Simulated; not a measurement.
CaCd$_{2}$As$_{2}$ in space group P-3m1 (No. 164; As on 2d, Cd on 2d, Ca on 1a), the unnamed program at the PBE level (PAW), all energies at zero smearing, with the estimated change up to a 700 eV cutoff added, with one set of potentials and settings (totals compare only within such a set). Cell of 5 atoms (2 As, 2 Cd, 1 Ca): -28041.044 eV.

| element | reference phase | E (eV/atom) |
|---|---|---|
| As | R-3m, 2 atoms in the cell | -4856.1377 |
| Cd | P6_3/mmc, 2 atoms in the cell | -8254.4547 |
| Ca | Fm-3m, 1 atoms in the cell | -1816.8597 |

Formation energy per atom, worked out: (-28041.044 − 2×(-4856.1377) − 2×(-8254.4547) − 1×(-1816.8597))/5 = -0.600 eV/atom (-58 kJ per mol of atoms), at 0 K, without zero-point energy or fitted corrections.

The workflow started from an entry of the Crystallography Open Database (COD). Whether it is the stable phase at ambient conditions was not checked. Symmetry was held in the PBE relaxation; whether a distortion lowers the energy is not shown. The references are the lowest solids computed at this level, not always the standard phases.

Potentials: the later of the program's two PAW sets.
